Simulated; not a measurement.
Yb:
```
Yb
1.0
    0.00000     2.59955     2.59955
    2.59955     0.00000     2.59955
    2.59955     2.59955     0.00000
Yb
1
Cartesian
  0.00000   0.00000   0.00000
```

Relaxed with plane-wave PAW r²SCAN. Indices refer to the conventional cell of Fm-3m, a = b = c = 5.1991 Å, α = β = γ = 90.00°.

Problem. Simulate the powder diffraction pattern (Ag Kα, λ = 0.560885 Å; lines above 1 %) up to 2θ = 30°.

Solution. Simulated powder pattern, Ag Kα, λ = 0.560885 Å (kinematic, ideal powder, no thermal factors, no anomalous dispersion; the 30 strongest lines at most, above 1 %, up to 2θ = 30°):

| 2θ (°) | d (Å) | I/Imax (%) | hkl |
|---|---|---|---|
| 10.72 | 3.002 | 100 | (111) |
| 12.39 | 2.600 | 53 | (200) |
| 17.55 | 1.838 | 43 | (220) |
| 20.61 | 1.568 | 55 | (311) |
| 21.54 | 1.501 | 16 | (222) |
| 24.92 | 1.300 | 7.7 | (400) |
| 27.20 | 1.193 | 23 | (331) |
| 27.92 | 1.163 | 22 | (420) |

Symmetry was held in the r²SCAN relaxation. The workflow began spin-polarised and lost its moments. The volume moved by -15 % from the start of the relaxation. The 4f shell is in the valence. No Hubbard U is applied. Scalar-relativistic: spin–orbit coupling is off unless named, which matters more the heavier the elements.

Potentials: the later of the program's two PAW sets.
